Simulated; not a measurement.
Input:

Input:
```yaml
crystal:
  lattice:
    - [8.6351363565, 0.0, 0.0]
    - [0.0, 3.7710401255, 0.0]
    - [0.0, 0.0, 6.0063401571]
  atoms:
    - { symbol: Ge, position: [0.5134830783, 0.25, 0.7597951507] }
    - { symbol: Ge, position: [0.0134830783, 0.25, 0.7402048493] }
    - { symbol: Ge, position: [0.4865169217, 0.75, 0.2402048493] }
    - { symbol: Ge, position: [0.9865169217, 0.75, 0.2597951507] }
    - { symbol: Se, position: [0.8270098516, 0.25, 0.0857304814] }
    - { symbol: Se, position: [0.3270098516, 0.25, 0.4142695186] }
    - { symbol: Se, position: [0.1729901484, 0.75, 0.9142695186] }
    - { symbol: Se, position: [0.6729901484, 0.75, 0.5857304814] }
kpoints:
  mp_grid: { grid: [3, 6, 4] }
  band_path:
    path:
      - [[0.0, 0.0, 0.0], [0.5, 0.0, 0.0], [0.5, 0.5, 0.0], [0.0, 0.5, 0.0], [0.0, 0.0, 0.0], [0.0, 0.0, 0.5], [0.5, 0.0, 0.5], [0.5, 0.5, 0.5], [0.0, 0.5, 0.5], [0.0, 0.0, 0.5]]  # Γ-X-S-Y-Γ-Z-U-R-T-Z
      - [[0.5, 0.0, 0.0], [0.5, 0.0, 0.5]]  # X-U
      - [[0.0, 0.5, 0.0], [0.0, 0.5, 0.5]]  # Y-T
      - [[0.5, 0.5, 0.0], [0.5, 0.5, 0.5]]  # S-R
      - [VBM, CBM]
    npoints: 6
hamiltonian:
  xc: r2scan
  pseudopotentials: { kind: paw }
magnetization: { noncollinear: true, spin_orbit: true }
scf:
  n_extra_bands: 16
  convergence: { dr2_threshold: 0.0000000001 }
  occupations: { method: gaussian, width: 0.01 }
checkpoint: { write: soc.run }
output: { eigenvalues: true }
```

Output (shortened):

```
Pseudopotentials: kind: paw_fr
Pseudopotential: Ge, paw_fr, valence charge 14
Pseudopotential: Se, paw_fr, valence charge 16
Functional definition: r2SCAN
non-collinear run that drives no moment, with spin-orbit …
Crystal: 8 atoms, lattice volume = 195.587 Å³
Basis set: ecut = 500 eV, 4919 PW (Γ), exchange–correlation on 256×120×180 points (64 copies of the dense FFT grid, shifted against one another)
Bands: 136, of which v1, the nominal top of the filled ones, is band 120 counted from 1 (119 counted from 0)
Symmetry: 8 space group operations + 8 with time reversal
k-points: 24 of 72
Projection manifold: j_resolved (fully-relativistic pseudo-atomic orbitals)
PAW frozen core: Ge, regenerated for the run's functional
PAW frozen core: Se, regenerated for the run's functional
Initial density: superposition of atomic densities (chi_scale 0.1, normalization cell, long waves kept (reshape's long-wave potential 0.02 eV rms))
Initial wavefunctions: pseudopotential atomic-orbital guess
Eigensolver: davidson
Functional: x = r2scan, c = r2scan; τ floored in thin density (d = 2e-4 eV/Å³)
iter 1 solved again at ethr=2.94e-3 eV; its pass at ethr=3.10e-3 eV (dr2=3.53e0 eV) is discarded
SCF iter   1: F=—  HF=-39102.119628 eV  |F-HF|=—  |Δ(HF+E_count)|=         —  Δρ=3.68e-2  dr2=3.52e0  dr2_τ=2.53e-3  dr2_m=0.00e0 (ungated)  ethr=2.94e-3  |M|=0.00e0 ∫|m|=0.00e0 μB  |m|>n=0.0e0 m-floor=0.0e0 τ_xc=0.0e0  β_m=0.30  ⟨swp⟩=1.1  Hψ=8622  notcnv=0
all-band conjugate gradients solve this SCF's bands
preconditioner: auto → Resta (q_TF=auto, 2.515 Å⁻¹)
spin=Noncollinear: Resta preconditioning applied to the charge; magnetization (m_x, m_y, m_z) channels mix plain (no charge-response kernel on spin).
SCF iter   2: F=—  HF=-39101.652308 eV  |F-HF|=—  |Δ(HF+E_count)|=   4.67e-1  Δρ=2.49e-2  dr2=1.41e0  dr2_τ=1.34e-3  dr2_m=0.00e0 (ungated)  ethr=2.93e-3  |M|=0.00e0 ∫|m|=0.00e0 μB  |m|>n=0.0e0 m-floor=0.0e0 τ_xc=0.0e0  β_m=0.53  ⟨swp⟩=2.0  Hψ=1872  notcnv=0
SCF iter   3: F=—  HF=-39101.395192 eV  |F-HF|=—  |Δ(HF+E_count)|=   2.57e-1  Δρ=7.89e-3  dr2=1.09e-1  dr2_τ=4.06e-4  dr2_m=0.00e0 (ungated)  ethr=1.17e-3  |M|=0.00e0 ∫|m|=0.00e0 μB  |m|>n=0.0e0 m-floor=0.0e0 τ_xc=0.0e0  β_m=0.61  ⟨swp⟩=2.6  Hψ=2133  notcnv=0  defer=124
SCF iter   4: F=—  HF=-39101.402188 eV  |F-HF|=—  |Δ(HF+E_count)|=   7.00e-3  Δρ=2.10e-3  dr2=1.07e-2  dr2_τ=2.92e-5  dr2_m=0.00e0 (ungated)  ethr=9.08e-5  |M|=0.00e0 ∫|m|=0.00e0 μB  |m|>n=0.0e0 m-floor=0.0e0 τ_xc=0.0e0  β_m=0.75  ⟨swp⟩=3.9  Hψ=2776  notcnv=0  defer=256
SCF iter   5: F=—  HF=-39101.404956 eV  |F-HF|=—  |Δ(HF+E_count)|=   2.77e-3  Δρ=5.40e-4  dr2=5.06e-4  dr2_τ=3.16e-6  dr2_m=0.00e0 (ungated)  ethr=8.91e-6  |M|=0.00e0 ∫|m|=0.00e0 μB  |m|>n=0.0e0 m-floor=0.0e0 τ_xc=0.0e0  β_m=0.79  ⟨swp⟩=2.2  Hψ=2055  notcnv=0  defer=256
SCF iter   6: F=—  HF=-39101.405118 eV  |F-HF|=—  |Δ(HF+E_count)|=   1.62e-4  Δρ=1.81e-4  dr2=6.68e-5  dr2_τ=5.47e-7  dr2_m=0.00e0 (ungated)  ethr=4.21e-7  |M|=0.00e0 ∫|m|=0.00e0 μB  |m|>n=0.0e0 m-floor=0.0e0 τ_xc=0.0e0  β_m=0.78  ⟨swp⟩=2.0  Hψ=2999  notcnv=0  defer=256
SCF iter   7: F=—  HF=-39101.405132 eV  |F-HF|=—  |Δ(HF+E_count)|=   1.39e-5  Δρ=5.91e-5  dr2=6.70e-6  dr2_τ=3.76e-8  dr2_m=0.00e0 (ungated)  ethr=5.56e-8  |M|=0.00e0 ∫|m|=0.00e0 μB  |m|>n=0.0e0 m-floor=0.0e0 τ_xc=0.0e0  β_m=0.83  ⟨swp⟩=2.0  Hψ=2944  notcnv=0  defer=256
SCF iter   8: F=—  HF=-39101.405193 eV  |F-HF|=—  |Δ(HF+E_count)|=   6.07e-5  Δρ=2.03e-5  dr2=6.86e-7  dr2_τ=3.92e-9  dr2_m=0.00e0 (ungated)  ethr=5.58e-9  |M|=0.00e0 ∫|m|=0.00e0 μB  |m|>n=0.0e0 m-floor=0.0e0 τ_xc=0.0e0  β_m=0.92  ⟨swp⟩=2.0  Hψ=2514  notcnv=0  defer=256
SCF iter  11: F=-39101.405194 eV  HF=-39101.405194 eV  |F-HF|=7.28e-12  |Δ(HF+E_count)|=  3.42e-10  Δρ=1.63e-7  dr2=6.29e-11  dr2_τ=5.42e-13  dr2_m=0.00e0 (ungated)  ethr=1.00e-12  |M|=0.00e0 ∫|m|=0.00e0 μB  |m|>n=0.0e0 m-floor=0.0e0 τ_xc=0.0e0  ⟨swp⟩=7.7  Hψ=6471  notcnv=0
SCF 1 converged in 11 iterations: F = -39101.405194 eV  dr2 = 6.29e-11
NSCF: frozen V_eff on 64 k-points
NSCF: frozen V_eff on 64 k-points
NSCF: frozen V_eff on 64 k-points
NSCF: frozen V_eff on 64 k-points
NSCF: frozen V_eff on 55 k-points
NSCF: frozen V_eff on 38 k-points
NSCF: frozen V_eff on 27 k-points
NSCF: frozen V_eff on 23 k-points
NSCF: frozen V_eff on 10 k-points
NSCF: frozen V_eff on 11 k-points
NSCF: frozen V_eff on 11 k-points
NSCF: frozen V_eff on 3 k-points
NSCF: frozen V_eff on 11 k-points
NSCF: frozen V_eff on 3 k-points
NSCF: frozen V_eff on 83 k-points
SCF converged after 11 iterations
Magnetization: |M| = 0.0000 μB,  M = (+0.0000, +0.0000, +0.0000) μB
Absolute magnetization: 0.0000 μB (∫|m|)
  site 0: m = (+0.0000, +0.0000, +0.0000) μB, |m| = 0.0000 μB  (R = 1.06 Å)
  site 1: m = (+0.0000, +0.0000, +0.0000) μB, |m| = 0.0000 μB  (R = 1.06 Å)
  site 2: m = (+0.0000, +0.0000, +0.0000) μB, |m| = 0.0000 μB  (R = 1.06 Å)
  site 3: m = (+0.0000, +0.0000, +0.0000) μB, |m| = 0.0000 μB  (R = 1.06 Å)
  site 4: m = (+0.0000, +0.0000, +0.0000) μB, |m| = 0.0000 μB  (R = 1.06 Å)
  site 5: m = (+0.0000, +0.0000, +0.0000) μB, |m| = 0.0000 μB  (R = 1.06 Å)
  site 6: m = (+0.0000, +0.0000, +0.0000) μB, |m| = 0.0000 μB  (R = 1.06 Å)
  site 7: m = (+0.0000, +0.0000, +0.0000) μB, |m| = 0.0000 μB  (R = 1.06 Å)
Free energy (F): -39101.405194 eV
Harris-Foulkes:  -39101.405194 eV  (|F-HF|=7.28e-12)
Internal energy: -39101.405194 eV  (E = F + TS)
E sigma→0 (E₀):  -39101.405194 eV
Fermi energy:    8.397272 eV
--- Per-component energies (eV) ---
  E_band       = -2264.028406
  E_kinetic    = 909.962481
  E_local      = -19546.500236  (includes V_loc(G=0)·N_el)
  E_nonlocal   = -717.458552
  E_hartree    = 9091.931932
  E_xc         = -667.033779
  E_vxc        = -690.921058  (∫ρ·V_xc dr)
  E_paw        = -15794.364426  (= ΣΔE_a)
  E_vpaw       = -439.146746  (= ΣTr[D̂ρ^β])
  E_aug_tail   = -0.000767  (compensation charges beyond the density's cutoff)
  E_vtau       = 36.172357  (kinetic-family band-sum trace: ∫τ·v_τ [+ j·A + Jᵃ·Aᵃ] dr)
  E_ewald      = -12366.668468
  E_core_change = -11.273379  (= ΣΔE_core)
  E_smearing   =  0.000000  (= −TS)
  E_closure    = 0.000000  (closes the sum)
  Σ components = -39101.405194   (vs F -39101.405194, Δ=0.00e0)
  [band-id]    e_kinetic+e_local+e_nonlocal+2·e_hartree+e_vxc+e_vpaw+e_augmentation_tail+e_vtau = -2264.028656   (vs E_band -2264.028406, Δ=-2.51e-4)
--- Band table (eV; the first three rows and the last of 24) ---
  k-point 0: bands = ["-41.2817", "-41.2817", "-41.2816", "-41.2816", "-41.2816", "-41.2816", "-41.2815", "-41.2815", "-41.2615", "-41.2615", "-41.2614", "-41.2614", "-41.2614", "-41.2614", "-41.2612", "-41.2612", "-40.3886", "-40.3886", "-40.3885", "-40.3885", "-40.3885", "-40.3885", "-40.3884", "-40.3884", "-40.3759", "-40.3759", "-40.3756", "-40.3756", "-40.3756", "-40.3756", "-40.3753", "-40.3753", "-40.3617", "-40.3617", "-40.3616", "-40.3616", "-40.3616", "-40.3616", "-40.3615", "-40.3615", "-17.9596", "-17.9596", "-17.9593", "-17.9593", "-17.9585", "-17.9585", "-17.9581", "-17.9581", "-17.9237", "-17.9237", "-17.9235", "-17.9235", "-17.9189", "-17.9189", "-17.9186", "-17.9186", "-17.3833", "-17.3833", "-17.3824", "-17.3824", "-17.3791", "-17.3791", "-17.3785", "-17.3785", "-17.3550", "-17.3550", "-17.3546", "-17.3546", "-17.3488", "-17.3488", "-17.3480", "-17.3480", "-17.3316", "-17.3316", "-17.3315", "-17.3315", "-17.3269", "-17.3269", "-17.3267", "-17.3267", "-7.3555", "-7.3555", "-6.6565", "-6.6565", "-6.0785", "-6.0785", "-5.4361", "-5.4361", "-0.5657", "-0.5657", "-0.4518", "-0.4518", "0.0333", "0.0333", "1.1353", "1.1353", "2.5736", "2.5736", "2.8645", "2.8645", "4.4281", "4.4281", "5.0456", "5.0456", "5.1303", "5.1303", "5.6288", "5.6288", "5.6327", "5.6327", "5.8768", "5.8768", "6.2232", "6.2232", "6.2760", "6.2760", "6.8459", "6.8459", "8.0176", "8.0176", "9.6034", "9.6034", "9.9784", "9.9784", "10.0588", "10.0588", "10.8595", "10.8595", "11.1568", "11.1568", "11.3143", "11.3143", "11.3805", "11.3805", "11.5261", "11.5261"]
  k-point 1: bands = ["-41.2817", "-41.2817", "-41.2816", "-41.2816", "-41.2816", "-41.2816", "-41.2815", "-41.2815", "-41.2615", "-41.2615", "-41.2614", "-41.2614", "-41.2614", "-41.2614", "-41.2612", "-41.2612", "-40.3886", "-40.3886", "-40.3885", "-40.3885", "-40.3885", "-40.3885", "-40.3884", "-40.3884", "-40.3758", "-40.3758", "-40.3756", "-40.3756", "-40.3755", "-40.3755", "-40.3753", "-40.3753", "-40.3617", "-40.3617", "-40.3616", "-40.3616", "-40.3616", "-40.3616", "-40.3615", "-40.3615", "-17.9598", "-17.9598", "-17.9597", "-17.9597", "-17.9580", "-17.9580", "-17.9578", "-17.9578", "-17.9231", "-17.9231", "-17.9229", "-17.9229", "-17.9195", "-17.9195", "-17.9192", "-17.9192", "-17.3829", "-17.3829", "-17.3823", "-17.3823", "-17.3792", "-17.3792", "-17.3787", "-17.3787", "-17.3540", "-17.3540", "-17.3535", "-17.3535", "-17.3494", "-17.3494", "-17.3487", "-17.3487", "-17.3313", "-17.3313", "-17.3313", "-17.3313", "-17.3278", "-17.3278", "-17.3277", "-17.3277", "-7.2446", "-7.2446", "-6.7399", "-6.7399", "-5.9995", "-5.9995", "-5.5564", "-5.5564", "-1.2068", "-1.2068", "-0.6081", "-0.6081", "0.5266", "0.5266", "1.2904", "1.2904", "2.7811", "2.7811", "3.7706", "3.7706", "4.5345", "4.5345", "4.6960", "4.6960", "5.0855", "5.0855", "5.2197", "5.2197", "5.8128", "5.8128", "6.0888", "6.0888", "6.2144", "6.2144", "6.4132", "6.4132", "7.3533", "7.3533", "7.4016", "7.4016", "8.8683", "8.8683", "9.4585", "9.4585", "10.0073", "10.0073", "10.3173", "10.3173", "10.6599", "10.6599", "10.9582", "10.9582", "11.0337", "11.0337", "11.0553", "11.0553"]
  k-point 2: bands = ["-41.2817", "-41.2817", "-41.2817", "-41.2817", "-41.2816", "-41.2816", "-41.2816", "-41.2816", "-41.2615", "-41.2615", "-41.2615", "-41.2615", "-41.2613", "-41.2613", "-41.2613", "-41.2613", "-40.3885", "-40.3885", "-40.3885", "-40.3885", "-40.3885", "-40.3885", "-40.3885", "-40.3885", "-40.3757", "-40.3757", "-40.3757", "-40.3757", "-40.3754", "-40.3754", "-40.3754", "-40.3754", "-40.3617", "-40.3617", "-40.3617", "-40.3617", "-40.3615", "-40.3615", "-40.3615", "-40.3615", "-17.9600", "-17.9600", "-17.9600", "-17.9600", "-17.9577", "-17.9577", "-17.9577", "-17.9577", "-17.9219", "-17.9219", "-17.9219", "-17.9219", "-17.9203", "-17.9203", "-17.9203", "-17.9203", "-17.3823", "-17.3823", "-17.3823", "-17.3823", "-17.3792", "-17.3792", "-17.3792", "-17.3792", "-17.3520", "-17.3520", "-17.3520", "-17.3520", "-17.3503", "-17.3503", "-17.3503", "-17.3503", "-17.3306", "-17.3306", "-17.3306", "-17.3306", "-17.3291", "-17.3291", "-17.3291", "-17.3291", "-6.9798", "-6.9798", "-6.9798", "-6.9798", "-5.7969", "-5.7969", "-5.7969", "-5.7969", "-1.2326", "-1.2326", "-1.2326", "-1.2326", "1.2046", "1.2046", "1.2046", "1.2046", "3.4671", "3.4671", "3.4671", "3.4671", "4.8505", "4.8505", "4.8505", "4.8505", "5.5198", "5.5198", "5.5198", "5.5198", "5.9455", "5.9455", "5.9455", "5.9455", "6.3344", "6.3344", "6.3344", "6.3344", "6.7530", "6.7530", "6.7530", "6.7530", "8.8565", "8.8565", "8.8565", "8.8565", "9.7732", "9.7732", "9.7732", "9.7732", "10.5190", "10.5190", "10.5190", "10.5190", "10.9822", "10.9822", "10.9822", "10.9822"]
  k-point 23: bands = ["-41.2814", "-41.2814", "-41.2814", "-41.2814", "-41.2814", "-41.2814", "-41.2814", "-41.2814", "-41.2614", "-41.2614", "-41.2614", "-41.2614", "-41.2614", "-41.2614", "-41.2614", "-41.2614", "-40.3882", "-40.3882", "-40.3882", "-40.3882", "-40.3882", "-40.3882", "-40.3882", "-40.3882", "-40.3756", "-40.3756", "-40.3756", "-40.3756", "-40.3756", "-40.3756", "-40.3756", "-40.3756", "-40.3616", "-40.3616", "-40.3616", "-40.3616", "-40.3616", "-40.3616", "-40.3616", "-40.3616", "-17.9575", "-17.9575", "-17.9575", "-17.9575", "-17.9573", "-17.9573", "-17.9573", "-17.9573", "-17.9222", "-17.9222", "-17.9222", "-17.9222", "-17.9221", "-17.9221", "-17.9221", "-17.9221", "-17.3784", "-17.3784", "-17.3784", "-17.3784", "-17.3779", "-17.3779", "-17.3779", "-17.3779", "-17.3548", "-17.3548", "-17.3548", "-17.3548", "-17.3546", "-17.3546", "-17.3546", "-17.3546", "-17.3276", "-17.3276", "-17.3276", "-17.3276", "-17.3276", "-17.3276", "-17.3276", "-17.3276", "-5.6736", "-5.6736", "-5.6736", "-5.6736", "-5.6550", "-5.6550", "-5.6550", "-5.6550", "-0.8919", "-0.8919", "-0.8919", "-0.8919", "-0.7698", "-0.7698", "-0.7698", "-0.7698", "3.0965", "3.0965", "3.0965", "3.0965", "3.3062", "3.3062", "3.3062", "3.3062", "4.5630", "4.5630", "4.5630", "4.5630", "4.6622", "4.6622", "4.6622", "4.6622", "6.1854", "6.1854", "6.1854", "6.1854", "6.3802", "6.3802", "6.3802", "6.3802", "9.8041", "9.8041", "9.8041", "9.8041", "10.6108", "10.6108", "10.6108", "10.6108", "11.1951", "11.1951", "11.1951", "11.1951", "11.7302", "11.7302", "11.7302", "11.7302"]
  band table: 136 of 136 bands, residual norms ≤ 1.0e-3 eV
```

Cost: very roughly 100 core-minutes on shared cores.

Space group Pnma. The cell was relaxed with r²SCAN under the symmetry of its start. The volume moved by 50 % from the start of the relaxation.

Potentials: the later of the program's two PAW sets.

The program is a plane-wave DFT code.
